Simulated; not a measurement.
CdCl2:
```yaml
crystal:
  lattice:
    - [1.93011, 1.11435, 6.07661]
    - [-1.93011, 1.11435, 6.07661]
    - [0.00000, -2.22870, 6.07661]
  atoms:
    - { symbol: Cd, position: [0.00000, 0.00000, 0.00000] }
    - { symbol: Cl, position: [0.25487, 0.25487, 0.25487] }
    - { symbol: Cl, position: [0.74513, 0.74513, 0.74513] }
```

Relaxed with r²SCAN. Special points in fractions of this cell's reciprocal vectors: Γ (0.000, 0.000, 0.000); T (0.500, 0.500, 0.500); H2 (0.811, 0.189, 0.500); H0 (0.500, -0.189, 0.189); L (0.500, 0.000, 0.000); S0 (0.345, -0.345, 0.000); S2 (0.655, 0.000, 0.345); F (0.500, 0.000, 0.500).

Problem. List the band energies nearest the valence-band maximum at these points for r²SCAN (plane waves, PAW).

Solution. In eV from the valence-band maximum; about four levels below and three above (degenerate sets whole), none deeper than 8.9 eV; points with the same levels are listed once.

| k | below | above |
|---|---|---|
| Γ | -0.60 -0.60 -0.24 -0.12 -0.12 | 4.22 6.89 9.84 9.84 |
| T | -0.68 -0.68 -0.05 -0.05 | 5.12 6.89 10.06 10.06 |
| H2 | -2.00 -1.61 -0.36 -0.29 | 5.96 8.91 9.26 |
| L | -1.43 -1.40 -0.48 -0.21 | 5.63 8.06 10.10 |
| S0 | -2.12 -1.64 -0.35 -0.31 | 5.98 9.04 9.22 |
| F | -1.55 -1.14 -0.05 0.00 | 5.20 7.39 9.59 |

Space group R-3m. The cell is a constructed one: a structure type filled with these elements; the Crystallography Open Database files this formula in space group No. 166, but the cells were not matched. Whether it is the stable phase at ambient conditions was not checked. Symmetry was held in the r²SCAN relaxation; its stability against distortions is not shown here. A crystal of weakly bound layers computed without a dispersion correction: the cell and the soft elastic constants depend strongly on that. Spin–orbit coupling is left out wherever it is not named.

Potentials: the later of the program's two PAW sets.
